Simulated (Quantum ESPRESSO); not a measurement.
Field gradients of LuBrO from a PBE PAW density (pw.x of a modified build of Quantum ESPRESSO, JTH datasets) with the all-electron reconstruction of Petrilli and co-workers. The input of pw.x:

```
&CONTROL
  calculation = 'scf'
  prefix = 'x'
  pseudo_dir = './pseudo'
  outdir = './out'
  tprnfor = .true.
/
&SYSTEM
  ibrav = 0
  nat = 6
  ntyp = 3
  ecutwfc = 45
  ecutrho = 180
  occupations = 'fixed'
  nbnd = 42
/
&ELECTRONS
  conv_thr = 1e-11
/
ATOMIC_SPECIES
Lu 174.967 Lu.GGA_PBE-JTH.UPF
Br 79.904 Br.GGA_PBE-JTH.UPF
O 15.999 O.GGA_PBE-JTH.UPF
CELL_PARAMETERS angstrom
    3.763148900000     0.000000000000     0.000000000000
    0.000000000000     3.763148900000     0.000000000000
    0.000000000000     0.000000000000     8.571383800000
ATOMIC_POSITIONS crystal
Lu     0.000000000000     0.500000000000     0.363815570800
Lu     0.500000000000    -0.000000000000     0.636184429200
Br     0.500000000000    -0.000000000000     0.171503304600
Br     0.000000000000     0.500000000000     0.828496695400
O      0.000000000000    -0.000000000000     0.500000000000
O      0.500000000000     0.500000000000     0.500000000000
K_POINTS automatic
6 6 3 0 0 0
```
The cell was made here from a computed Materials Project entry: strained by -2 % along the unique axis and by +1 % across it, atoms relaxed (PBE without dispersion, pw.x of Quantum ESPRESSO, symmetry kept). The parent is LuBrO in P4/nmm; whether this form has been observed was not checked. Stability against distortions was not tested. The layers lie 2.9 Å apart; this gap hangs on dispersion, and neither it nor the stacking was checked against the measured crystal. The run has no spin polarisation.

Vzz is the sum of three terms, each taken along its main axis: the smooth valence density, the ions (nucleus and frozen core) with the augmentation charges of all other spheres, and the all-electron minus smooth density in the atom's own sphere. The split hangs on the datasets.  Cores are frozen. Against all-electron runs on small test molecules, this scheme's |Vzz| missed by −5 % on Br, −2 to +6 % on O. Lu had no test against all-electron runs. Spin–orbit coupling is left out, a limit on Lu.

| site | smooth valence density | ions and other spheres | own sphere | Vzz (a.u.) |
|---|---|---|---|---|
| Lu (atoms 1, 2) | 0.203 | -0.205 | ___ | ___ |
| Br (atoms 3, 4) | -0.133 | 0.113 | ___ | ___ |
| O (atoms 5, 6) | 0.430 | -0.391 | ___ | ___ |

Problem. Fill in the missing entries.

Solution. 
- Lu (atoms 1, 2), own sphere: 1.655
- Lu (atoms 1, 2), Vzz (a.u.): 1.652
- Br (atoms 3, 4), own sphere: -0.828
- Br (atoms 3, 4), Vzz (a.u.): -0.848
- O (atoms 5, 6), own sphere: 0.148
- O (atoms 5, 6), Vzz (a.u.): 0.186
